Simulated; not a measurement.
GeSe2:
```
GeSe2
1.0
   -2.89530     2.89530     4.80094
    2.89530    -2.89530     4.80094
    2.89530     2.89530    -4.80094
Ge Se
2 4
Direct
  0.75000   0.25000   0.50000
  0.00000   0.00000   0.00000
  0.62438   0.62500   0.49938
  0.37500   0.87438   0.99938
  0.12562   0.12500   0.50062
  0.87500   0.37562   0.00062
```

Relaxed with PBEsol.

### Question
Give charges and volumes of the independent atoms from Bader basins, PBEsol (plane waves, PAW).

### Answer


| atom | Bader charge (e) | Bader volume (Å³) |
|---|---|---|
| Ge1 | +0.90 | 16.3 |
| Se3 | -0.45 | 32.1 |

Space group I-42d. The first step of the workflow began from a Materials Project structure, measured or hypothetical; the Crystallography Open Database copy checked does not list it. Whether it is the stable phase at ambient conditions was not checked. The PBEsol relaxation kept the symmetry of its start; whether a distortion lowers the energy is not shown.

Potentials: the later of the program's two PAW sets.
